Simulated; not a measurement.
AlAs (zinc blende), relaxed and computed with several functionals (plane waves, PAW).

```csv
functional,a (Å),gap (eV),B₀ by P(V) fit (GPa)
LDA,5.629,1.32,75.4
HSE06,5.682,2.10,75.8
PBE,5.728,1.50,67.1
```

All cells were relaxed under the symmetry of their starts (and spin orders); stability against distortions was not tested throughout. Scalar-relativistic: spin–orbit coupling is off unless named, which matters more the heavier the elements.

Potentials: the earlier of the program's two PAW sets. The files were generated under PBE; for other functionals the program regenerates the frozen cores, and for LDA and PBEsol the local potential too.

The program is a plane-wave DFT code.
